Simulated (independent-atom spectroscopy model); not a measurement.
X-ray reflectivity of In / PbS / SiC / InP

Simulated: specular X-ray reflectivity by Parratt recursion with Névot-Croce roughness and Henke factors; no beam divergence or background; θ is the grazing angle of incidence, not 2θ. Photon energy 17479.3 eV; layers from the top.

| layer | density (g/cm³) | thickness (nm) | roughness of its top (nm) |
| --- | --- | --- | --- |
| In | 6.42 | 32.3 | 0.98 |
| PbS | 6.76 | 43.2 | 0.45 |
| SiC | 3.19 | 29.4 | 0.53 |
| InP | 4.81 | substrate | 0.55 |

```csv
θ (°),log₁₀ R
0.06,-0.01
0.07,-0.01
0.08,-0.01
0.09,-0.02
0.1,-0.02
0.11,-0.02
0.12,-0.03
0.13,-0.04
0.14,-0.05
0.15,-0.09
0.16,-0.47
0.17,-0.74
0.18,-0.96
0.19,-1.41
0.2,-1.32
0.21,-1.44
0.22,-1.68
0.23,-1.82
0.24,-1.97
0.25,-2.01
0.26,-1.94
0.27,-2.33
0.28,-2.28
0.29,-2.60
0.3,-2.36
0.31,-2.65
0.32,-2.54
0.33,-2.81
0.34,-2.89
0.35,-2.87
0.36,-3.11
0.37,-2.89
0.38,-3.18
0.39,-3.34
0.4,-3.20
0.41,-3.62
0.42,-3.18
0.43,-3.61
0.44,-3.81
0.45,-3.48
0.46,-4.73
0.47,-3.41
0.48,-4.26
0.49,-3.87
0.5,-3.90
0.51,-5.16
0.52,-3.87
0.53,-4.30
0.54,-4.13
0.55,-4.02
```

The reflectivity stays below one half from 0.16° on. Away from its ends the grid shows 14 minima deeper than 0.02 in log₁₀ R, and log₁₀ R is -4.0 at 0.55°. Above the critical angle this step would barely resolve the fastest fringes.
